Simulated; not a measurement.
Crystals of one structure type (rock salt) and one family of elements, relaxed and computed with r²SCAN in a plane-wave PAW code.

```tsv
crystal	gap (eV)	electron conductivity mass (mₑ)
NaI	4.45	0.28
RbBr	4.89	?
KBr	5.07	0.39
NaCl	5.97	0.40
KF	6.91	0.54
NaF	7.28	0.57
LiCl	7.29	0.47
```

Question: Fit a straight line to ln m* against ln E_g and predict the withheld value.

Answer: Least squares on the 6 shown rows: ln m* = 1.17 × ln E_g + (-2.952), with a scatter of 9 %. For RbBr this gives 0.33. The run itself gave 0.38, which is higher than the line by more than the scatter.

All cells were relaxed under the symmetry of their starts (and spin orders); stability against distortions was not tested throughout. Spin–orbit coupling is left out wherever it is not named.

Potentials: the later of the program's two PAW sets.
